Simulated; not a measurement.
## How much do the gradients of SiO2 with Nb replacing Si depend on the method?

Cell: a supercell of SiO2 (quartz type, P3_121) built from a COD entry, with the ions relaxed around the defect (PBE).

```xyz
36
Lattice="-7.3737 4.2572 5.4091 7.3737 -4.2572 5.4091 2.4579 4.2572 -5.4091" Properties=species:S:1:pos:R:3 pbc="T T T"
Nb    2.7581   -0.0083    1.8173
Si    2.6646    0.0419    7.2377
Si    0.1675    4.2069    1.8022
Si    7.4965   -0.0167    1.7372
Si   -1.2780    2.1608    3.5028
Si    5.9429   -1.9487    3.5534
Si    3.4975    2.2928   -1.7149
Si    3.7219    2.3846    3.8013
Si    0.9895    1.9561   -0.0318
Si    1.1424    1.9441    5.3705
Si   -1.1424    6.2365   -0.0171
Si    5.9999    2.0304   -0.0129
O    -0.3170    1.6581    4.7151
O    -0.5336    1.8604   -0.5766
O     4.4500    1.7829   -0.4790
O    -2.7491    6.3168   -0.2846
O     1.1062    3.0232    1.2023
O     1.0174    3.0377    6.5523
O    -3.2371    3.1816    6.4184
O     3.6129   -1.1071    6.5800
O    -0.7942    3.6137    2.9704
O     6.5282   -0.5722    2.9251
O     1.5237   -0.4973    3.1949
O     1.7275   -0.5217    8.4434
O     1.4736    0.4930    0.4774
O     1.7071    0.5811    6.0394
O    -0.7628    4.7849    0.5955
O     6.5939    0.6357    0.5534
O     2.1593    2.5196    4.2324
O     1.9587    2.4522   -1.2366
O     4.4103   -1.7327    4.0931
O    -2.8152    2.2789    4.0073
O     3.9239    1.1159    2.8142
O    -3.7756    5.4744    2.4654
O    -1.3694    1.1281    7.8394
O    -1.2672    1.0703    2.3045
```

Atoms are numbered from 1 in the order listed; like atoms form one site, named after its first atom.

First run. Computed with an electronic-structure code: DFT, PBE, plane waves and PAW, scalar-relativistic, collinear spin, 420 eV cutoff, Γ-centred 3×3×4 k-points, Fermi–Dirac smearing 0.01 eV. Start moments as typed (μB): 1 on each Nb, none on the rest.

```json
{"site": "Nb", "atom": "1", "V_zz (10²¹ V/m²)": "-5.37", "η": "0.86", "m (μB)": "0.37"}
{"site": "Si2", "atom": "2", "V_zz (10²¹ V/m²)": "-0.89", "η": "0.95", "m (μB)": "0.00"}
{"site": "Si4", "atom": "4", "V_zz (10²¹ V/m²)": "-0.53", "η": "0.22", "m (μB)": "0.00"}
{"site": "Si8", "atom": "8", "V_zz (10²¹ V/m²)": "-0.47", "η": "0.62", "m (μB)": "0.00"}
{"site": "Si9", "atom": "9", "V_zz (10²¹ V/m²)": "-0.94", "η": "0.05", "m (μB)": "0.00"}
{"site": "O13", "atom": "13", "V_zz (10²¹ V/m²)": "9.37", "η": "0.27", "m (μB)": "0.00"}
{"site": "O18", "atom": "18", "V_zz (10²¹ V/m²)": "9.22", "η": "0.25", "m (μB)": "0.00"}
{"site": "O21", "atom": "21", "V_zz (10²¹ V/m²)": "8.99", "η": "0.31", "m (μB)": "0.00"}
{"site": "O22", "atom": "22", "V_zz (10²¹ V/m²)": "9.85", "η": "0.21", "m (μB)": "0.00"}
{"site": "O23", "atom": "23", "V_zz (10²¹ V/m²)": "4.98", "η": "0.33", "m (μB)": "0.01"}
{"site": "O25", "atom": "25", "V_zz (10²¹ V/m²)": "5.00", "η": "0.20", "m (μB)": "0.01"}
{"site": "O26", "atom": "26", "V_zz (10²¹ V/m²)": "9.44", "η": "0.25", "m (μB)": "0.00"}
{"site": "O30", "atom": "30", "V_zz (10²¹ V/m²)": "8.92", "η": "0.34", "m (μB)": "0.00"}
{"site": "O36", "atom": "36", "V_zz (10²¹ V/m²)": "8.85", "η": "0.31", "m (μB)": "0.00"}
```

Second run. The same atoms and settings, except that the functional is r2SCAN and the cutoff is 500 eV.

Question: What does the second run give?

Answer: 

| site | atom | V_zz | η | change of V_zz | m (μB) |
| --- | --- | --- | --- | --- | --- |
| Nb | 1 | -5.76 | 0.91 | -0.39 | 0.38 |
| Si2 | 2 | -0.89 | 0.88 | 0.00 | 0.00 |
| Si4 | 4 | -0.51 | 0.26 | +0.02 | 0.00 |
| Si8 | 8 | -0.45 | 0.71 | +0.02 | 0.00 |
| Si9 | 9 | -0.94 | 0.05 | 0.00 | 0.00 |
| O13 | 13 | 9.23 | 0.27 | -0.14 | 0.00 |
| O18 | 18 | 9.08 | 0.25 | -0.14 | 0.00 |
| O21 | 21 | 8.86 | 0.31 | -0.13 | 0.00 |
| O22 | 22 | 9.76 | 0.21 | -0.09 | 0.00 |
| O23 | 23 | 4.92 | 0.34 | -0.06 | 0.01 |
| O25 | 25 | 4.93 | 0.20 | -0.07 | 0.01 |
| O26 | 26 | 9.31 | 0.25 | -0.13 | 0.00 |
| O30 | 30 | 8.80 | 0.34 | -0.12 | 0.00 |
| O36 | 36 | 8.74 | 0.31 | -0.11 | 0.00 |

The largest change of V_zz is on Nb, from -5.37 to -5.76. In per cent, |V_zz| changes by +7 on Nb, -5 to 0 on Si, -2 to -1 on O (all sites that start above 0.5). The table leaves out 22 of the 36 sites, with |V_zz| up to 9.66; their tensors move by 0.14 at most along any direction. The statements above cover all sites.

The defect repeats with the cell of 36 atoms, so it feels its images: sites between two images don't show the values beside a lone defect, and zeros or small values of η there can come from the images' arrangement. O and Si carry a gradient in the pure host already, so the values there aren't the defect's effect alone. The run lost most of its start moments on Nb; a state with other moments may lie lower.
For the first run: The centre was started off its lattice site, so that it could distort. Without spin–orbit coupling (the program notes it for Nb) the gradients can shift by some per cent, and by up to a factor of two, as the program warns. With a gap of 1.0 eV on this mesh, small gradients can still move by 0.1 × 10²¹ V/m² or more as the k-mesh gets denser.
For the second run: The program didn't check the stability of this electronic state in full, so a lower one may lie near. Without spin–orbit coupling (the program notes it for Nb) the gradients can shift by some per cent, and by up to a factor of two, as the program warns.

Timing: of two timed runs behind this (inputs of 36 atoms), the shorter took 5.9 min of wall time and the longer 22 min, on 4 threads of AMD EPYC 7R43 (Zen 3) or Arm Neoverse V1. Launch command: `dft run input.yaml --threads 4 --pin off --max-ram 10240MiB --backend cpu --events-out ev --progress --plain --runs-dir out`. The machines were shared, and the program was a development build.
